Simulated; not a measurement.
SnS:
```
SnS
1.0
   11.41056     0.00000     0.00000
    0.00000     3.95954     0.00000
    0.00000     0.00000     4.52712
Sn S
4 4
Cartesian
  7.10373   0.98988   1.63505
  4.30683   2.96965   2.89207
 10.01211   2.96965   3.89861
  1.39845   0.98988   0.62851
  3.97129   0.98988   0.08026
  7.43927   2.96965   4.44687
  1.73399   2.96965   2.34382
  9.67657   0.98988   2.18330
```

Relaxed with r²SCAN+D4. Special points in fractions of this cell's reciprocal vectors: Γ (0.000, 0.000, 0.000); X (0.500, 0.000, 0.000); S (0.500, 0.500, 0.000); Y (0.000, 0.500, 0.000); Z (0.000, 0.000, 0.500); U (0.500, 0.000, 0.500); R (0.500, 0.500, 0.500); T (0.000, 0.500, 0.500).

Task: List the band energies nearest the valence-band maximum at these points for r²SCAN+D4 with spin–orbit coupling (plane waves, PAW).

Result: In eV from the valence-band maximum; about four levels below and three above (degenerate sets whole), none deeper than 8.9 eV; points with the same levels are listed once.

```
k                    below                above
-  -----------------------  -------------------
Γ  -0.86 -0.86 -0.38 -0.38  1.37 1.37 2.99 2.99
X  -0.56 -0.56 -0.56 -0.56  2.73 2.73 2.73 2.73
S  -1.18 -1.18 -1.18 -1.18  1.87 1.87 1.87 1.87
Y  -0.98 -0.98 -0.98 -0.98  1.65 1.65 1.65 1.65
Z  -0.05 -0.05 -0.05 -0.05  1.84 1.84 1.84 1.84
U  -0.05 -0.05 -0.05 -0.05  1.86 1.86 1.86 1.86
R  -1.55 -1.55 -1.55 -1.55  2.95 2.95 2.95 2.95
T  -1.31 -1.31 -1.31 -1.31  3.06 3.06 3.06 3.06
```

Space group Pnma. The cell was relaxed with r²SCAN+D4 under the symmetry of its start; of distortions, only those at the zone centre were tested.

Potentials: the earlier of the program's two PAW sets.
